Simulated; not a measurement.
CoPdO₂ (usually written PdCoO₂; delafossite type, space group R-3m)

```
CELL_PARAMETERS angstrom
      1.40743     0.81258     5.87743
     -1.40743     0.81258     5.87743
      0.00000    -1.62516     5.87743
ATOMIC_POSITIONS crystal
  Pd 0.00000 0.00000 0.00000
  Co 0.50000 0.50000 0.50000
  O  0.11259 0.11259 0.11259
  O  0.88741 0.88741 0.88741
```

In this cell atom 3 (O, nearest neighbour Co at 1.884 Å; its periodic images, 2.81 Å or more away, move with it) is moved by s towards the nearest neighbour, unit vector (0.000, 0.863, 0.506); all other atoms and the cell stay fixed.

The numbers are results of PBEsol (plane waves to 420 eV, PAW, scalar-relativistic), not measurements. k mesh 13×13×13 (Γ-centred), Fermi-Dirac smearing 0.05 eV. The energy includes the smearing's −TS. Compression counts positive. With partly filled bands, energies and forces of such displacements shift with the k mesh and the smearing. F∥ is the force on the atom along that direction. F⊥ is the part of the force across the line. CoPdO2 is run without spin polarisation and with no Hubbard U. CoPdO2 was placed on the delafossite prototype, the structure of the known metallic oxide PdCoO2; the cell is the computed one, not a measured one. CoPdO2 was relaxed with its symmetry unable to fall. The zero of ΔE is the undisplaced structure.

| s (Å) | ΔE (eV/cell) | F∥ (eV/Å) | |F⊥| (eV/Å) | P (GPa) |
|---|---|---|---|---|
| -0.380 | 0.851 | 3.263 | 2.477 | 5.1 |
| -0.304 | 0.605 | 3.182 | 1.763 | 3.3 |
| -0.228 | 0.375 | 2.832 | 1.171 | 1.7 |
| -0.152 | 0.182 | 2.190 | 0.693 | 0.5 |
| -0.076 | 0.049 | 1.247 | 0.308 | -0.2 |
| 0.000 | 0.000 | -0.003 | 0.005 | -0.1 |
| 0.076 | 0.059 | -1.601 | 0.269 | 1.1 |
| 0.152 | 0.254 | -3.639 | 0.504 | 3.8 |
| 0.228 | 0.627 | -6.276 | 0.729 | 8.3 |
| 0.304 | 1.230 | -9.751 | 0.954 | 15.2 |
| 0.380 | 2.138 | -14.373 | 1.187 | 25.2 |

Key numbers:

Energy at s = 0.380 Å: 2138 meV/cell
Force along the line at s = -0.380 Å: 3.26 eV/Å
Symmetry of the curve: not even: the positive side lies higher at ±0.380 Å
Shape of the curve: a single well with its minimum at or next to zero displacement
Force constant k = d²E/ds² at s = 0 (finite differences): 18.6 eV/Å²
Harmonic estimate at the end of the scan: ½ks² = 1343 meV/cell against the computed 2138 meV/cell, so the well is stiffer than harmonic there

(A displaced cell: forces are minus the slopes of the energy, force constants its curvatures, and phonons follow from these.)
